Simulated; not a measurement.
CdS (wurtzite, P6_3mc) at seven volumes, r²SCAN (plane waves, PAW), shape and atoms relaxed at each. One row is withheld.

```
V (Å³/atom)  P (GPa)  gap on the k-mesh (eV)
-----------  -------  ----------------------
23.114          7.02                    1.86
23.876             ?                       ?
24.638          1.96                    1.71
25.400          0.00                    1.63
26.162         -1.67                    1.56
26.925         -3.09                    1.49
27.687         -4.29                    1.42
```

Question: Fit the shown pressures and predict the withheld one.

Answer: P = (3/2)B₀(x^(7/2) − x^(5/2))[1 + (3/4)(B′ − 4)(x − 1)] with x = (V₀/V)^(2/3). Least squares on the six rows gives V₀ = 25.399 Å³/atom, B₀ = 60.3 GPa, B′ = 4.47. At V = 23.876, x = 1.0421 and P = 4.28 GPa. The run itself gave 4.28 GPa.

Question: Do the same for the gap.

Answer: A parabola in y = ln(V/V₀) gives E_g = 1.63 + (-2.4)y + (0)y² eV; at y = -0.0618 that is 1.78 eV. The run gave 1.78 eV.

The cell was relaxed with r²SCAN under the symmetry of its start; phonons on a q-mesh show no instability. Scalar-relativistic: spin–orbit coupling is off unless named, which matters more the heavier the elements.

Potentials: the later of the program's two PAW sets.
